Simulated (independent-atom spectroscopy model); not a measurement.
**Electron backscattering and penetration of Li₃Mn₂CrO₆**

Material: Li₃Mn₂CrO₆, density 4.099 g/cm³ (from a DFT-relaxed cell). Monte Carlo simulation with 6000 electron tracks, free-atom Dirac elastic cross sections and the Joy-Luo stopping power; no straggling, secondaries or channelling.

Beam tilt 60° from the normal.

```
beam (keV)  backscatter coefficient  mean exit energy / beam energy  depth holding 99 % of tracks (nm)  median deposition depth (nm)  radius holding 90 % of exits (nm)
         3                     0.38                            0.70                                 81                            21                                 57
        15                     0.41                            0.73                               1200                           310                                870
        50                     0.42                            0.73                               9300                          2600                               6800
```

Run: 1.6 s of CPU time on 1 thread of Intel(R) Xeon(R) Processor @ 2.60GHz (shared host), peak memory 0.87 GiB.
